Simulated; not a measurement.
BaS:
```
CELL_PARAMETERS angstrom
      0.00000     3.16595     3.16595
      3.16595     0.00000     3.16595
      3.16595     3.16595     0.00000
ATOMIC_POSITIONS crystal
  Ba 0.00000 0.00000 0.00000
  S  0.50000 0.50000 0.50000
```

Relaxed with PBEsol.

### Question
Decompose the optical modes at the zone centre into irreducible representations, and say which are infrared and Raman allowed.

### Answer
Point group m-3m: Γ_opt = T1u. Infrared: T1u. Raman: none.

### Question
Assign frequencies (DFPT, DFT-PBEsol with PAW potentials; without the LO–TO term).

### Answer
T1u 145 cm⁻¹.

Space group Fm-3m (rock salt). The PBEsol relaxation kept the symmetry of its start; phonons on a q-mesh show no instability. Spin–orbit coupling is left out wherever it is not named.

Potentials: the later of the program's two PAW sets.
